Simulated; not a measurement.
Property card for NbO₂

NbO₂:
```
NbO2
1.0
    1.53349     0.88536     5.36780
   -1.53349     0.88536     5.36780
    0.00000    -1.77072     5.36780
Nb O
1 2
Direct
  0.00000   0.00000   0.00000
  0.26557   0.26557   0.26557
  0.73443   0.73443   0.73443
```

Space group R-3m (No. 166); conventional cell a = b = 3.0670 Å, c = 16.1034 Å, α = β = 90.00°, γ = 120.00°.

Method: DFT-PBE with PAW potentials. Geometry: relaxed at this level of theory. Other levels are named where they apply.

**Cell and energy**

| Item | Result |
|---|---|
| Volume per atom | 14.58 Å³ |
| Density | 4.74 g/cm³ |
| Formation energy from the elements (no fitted shifts) | -2.24 eV/atom |

**Electronic structure**

| Item | Value |
|---|---|
| Electronic character | metallic (no gap) |
| Density of states at the Fermi level | 1.3 states/eV per atom (mean over ±0.08 eV) |

The cell is a constructed one: a structure type filled with these elements; neither database checked (COD, Materials Project) lists it. COD files the formula under space group No. 88, so this cell is another polymorph or a model. Whether it is the stable phase at ambient conditions was not checked. The PBE relaxation kept the symmetry of its start; its stability against distortions is not shown here. No spin polarisation was allowed. A crystal of weakly bound layers computed without a dispersion correction: the cell and the soft elastic constants depend strongly on that. With an odd number of electrons in the cell and no spin polarisation, the count alone makes it a metal. The references are the lowest solids computed at this level, not always the standard phases (solids in place of the gases). Spin–orbit coupling is left out wherever it is not named.

Potentials: the later of the program's two PAW sets.
